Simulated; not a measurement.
LaS:
```cif
data_LaS
_chemical_formula_sum 'S1 La1'
_space_group_name_H-M_alt 'P 1'
_space_group_IT_number 1
_cell_length_a 4.15922
_cell_length_b 4.15922
_cell_length_c 4.15922
_cell_angle_alpha 60.000
_cell_angle_beta 60.000
_cell_angle_gamma 60.000
loop_
_space_group_symop_operation_xyz
  'x, y, z'
loop_
_atom_site_label
_atom_site_type_symbol
_atom_site_fract_x
_atom_site_fract_y
_atom_site_fract_z
_atom_site_occupancy
S1 S 0.50000 0.50000 0.50000 1
La1 La 0.00000 0.00000 0.00000 1
```

Relaxed with the unnamed program at the PBE level (PAW). Indices refer to the conventional cell of Fm-3m, a = b = c = 5.882 Å, α = β = γ = 90.00°.

**Question.** Simulate the powder diffraction pattern (Cu Kα, λ = 1.54184 Å; lines above 1 %) up to 2θ = 90°.

**Answer.** Simulated powder pattern, Cu Kα, λ = 1.54184 Å (kinematic, ideal powder, no thermal factors, no anomalous dispersion; the 30 strongest lines at most, above 1 %, up to 2θ = 90°):

```tsv
2θ (°)	d (Å)	I/Imax (%)	hkl
26.24	3.396	68	(111)
30.39	2.941	100	(200)
43.52	2.080	72	(220)
51.53	1.773	34	(311)
54.00	1.698	25	(222)
63.24	1.471	12	(400)
69.68	1.349	14	(331)
71.77	1.315	32	(420)
79.89	1.201	24	(422)
85.85	1.132	11	(511)+(333)
```

The workflow started from an entry of the Crystallography Open Database (COD). Its standing as an ambient phase is unchecked. The PBE relaxation kept the symmetry of its start; whether a distortion lowers the energy is not shown. Spin–orbit coupling is left out wherever it is not named.

Potentials: the later of the program's two PAW sets.
